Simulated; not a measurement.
# Barrier of one jump, Hf in TiSi2

Level of theory: DFT PBE, scalar-relativistic, plane waves, PAW. Settings: 420 eV cutoff, 4×4×4 k-mesh, Gaussian smearing of 0.10 eV, no spin polarisation.

In a supercell of 24 host sites, Hf trades places with a neighbouring Ti vacancy, moving 3.36 Å between the relaxed ends. Climbing-image nudged elastic band at fixed cell with images 0 (start) to 6 (end), the path measured over all atoms, converged to 0.05 eV/Å; the order of the saddle wasn't checked, and the small cell leaves errors of about a tenth of an eV.

Spin-orbit coupling is left out, which matters for the bands and energies of heavy elements.

Start:

```
CELL_PARAMETERS angstrom
0.00000 0.00000 7.15844
1.77380 -6.78034 3.57922
7.09522 0.00000 3.57922
ATOMIC_POSITIONS crystal
Hf 0.95856 0.79360 0.04998
Ti 0.44885 0.79209 0.05076
Ti 0.20462 0.78844 0.55699
Ti 0.70376 0.78793 0.55089
Ti 0.29929 0.20173 0.45106
Ti 0.79917 0.20044 0.44894
Ti 0.04747 0.20309 0.94938
Si 0.21811 0.13135 0.20344
Si 0.69726 0.12698 0.20865
Si 0.45323 0.13476 0.73237
Si 0.93502 0.13000 0.72823
Si 0.04041 0.89446 0.28539
Si 0.53664 0.88749 0.27944
Si 0.29684 0.90030 0.76712
Si 0.78741 0.88824 0.77603
Si 0.43726 0.49887 0.37674
Si 0.93890 0.49186 0.37935
Si 0.68946 0.48740 0.87572
Si 0.20005 0.48120 0.87625
Si 0.81033 0.49623 0.12534
Si 0.32324 0.48419 0.12656
Si 0.06105 0.50173 0.62538
Si 0.56544 0.49129 0.62757
```

Atom 1 jumps to (1.785, -8.180, 8.015) Å.

(1) Give the energy along the band and the structure at its top.

Results:

(1)
| image | path (Å) | E − E(0) (eV) | Hf x (Å) | Hf y (Å) | Hf z (Å) | force on Hf (eV/Å) |
| --- | --- | --- | --- | --- | --- | --- |
| 0 | 0.00 | 0.000 | 1.762 | -5.381 | 9.881 | 0.00 |
| 1 | 0.73 | 1.390 | 1.784 | -5.715 | 9.664 | 2.74 |
| 2 | 1.45 | 3.910 | 1.795 | -6.221 | 9.337 | 2.56 |
| 3 | 2.18 | 4.890 | 1.774 | -6.780 | 8.948 | 0.00 |
| 4 | 2.90 | 3.910 | 1.753 | -7.339 | 8.559 | 2.56 |
| 5 | 3.63 | 1.390 | 1.763 | -7.846 | 8.232 | 2.74 |
| 6 | 4.36 | 0.000 | 1.785 | -8.180 | 8.015 | 0.00 |

Barrier 4.89 eV. Image 3:
```
CELL_PARAMETERS angstrom
0.00000 0.00000 7.15844
1.77380 -6.78034 3.57922
7.09522 0.00000 3.57922
ATOMIC_POSITIONS crystal
Hf 0.75000 0.00000 0.00000
Ti 0.44318 0.78731 0.05505
Ti 0.17363 0.80358 0.56593
Ti 0.69869 0.79407 0.54215
Ti 0.32637 0.19642 0.43407
Ti 0.80131 0.20593 0.45785
Ti 0.05682 0.21269 0.94495
Si 0.23534 0.10444 0.20775
Si 0.69857 0.19383 0.21302
Si 0.47548 0.10789 0.74182
Si 0.97651 0.17252 0.67961
Si 0.02452 0.89211 0.25818
Si 0.52349 0.82748 0.32039
Si 0.26466 0.89556 0.79225
Si 0.80143 0.80617 0.78698
Si 0.43479 0.50159 0.37780
Si 0.94186 0.50452 0.36938
Si 0.68371 0.49044 0.87402
Si 0.19493 0.49202 0.87822
Si 0.81629 0.50956 0.12598
Si 0.30507 0.50798 0.12178
Si 0.06521 0.49841 0.62220
Si 0.55814 0.49548 0.63062
```

Cost: 1 run of about 3.2 core-hours, on Intel Xeon Processor @ 2.50GHz (Skylake/Cascade Lake) (shared hosts).